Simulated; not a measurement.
Hf2CF2:
```yaml
crystal:
  lattice:
    - [3.25067, 0.00000, 0.00000]
    - [-1.62533, 2.81516, 0.00000]
    - [0.00000, 0.00000, 36.00000]
  atoms:
    - { symbol: F, position: [0.33333, 0.66667, 0.42977] }
    - { symbol: Hf, position: [0.66667, 0.33333, 0.46678] }
    - { symbol: C, position: [0.00000, 0.00000, 0.50000] }
    - { symbol: Hf, position: [0.33333, 0.66667, 0.53322] }
    - { symbol: F, position: [0.66667, 0.33333, 0.57023] }
```
The layer is periodic in x and y and isolated along z.

Relaxed with r²SCAN+D4. Special points in fractions of this cell's reciprocal vectors: Γ (0.000, 0.000, 0.000); M (0.500, 0.000, 0.000); K (0.333, 0.333, 0.000).

List the band energies nearest the Fermi level at these points for plane-wave PAW r²SCAN+D4.

In eV from the Fermi level; about four levels below and three above (degenerate sets whole), none deeper than 8.9 eV; … stands for higher levels left out; points with the same levels are listed once.

```
k                          below           above
-  -----------------------------  --------------
Γ        -7.96 -5.35 -3.74 -3.74  0.22 0.22 0.61
M        -5.64 -4.18 -3.77 -2.53     2.68 3.40 …
K  -8.05 -8.05 -5.23 -5.23 -4.17  0.44 1.29 1.29
```

Space group P-3m1 (M2XT2 MXene (fcc sites)-type). The layer was typed in or built on a layer type; whether it exists free-standing was not checked. The cell was relaxed with r²SCAN+D4 under the symmetry of its start; whether a distortion lowers the energy is not shown. The run is not spin-polarised. Scalar-relativistic: spin–orbit coupling is off unless named, which matters more the heavier the elements.

Potentials: the later of the program's two PAW sets.
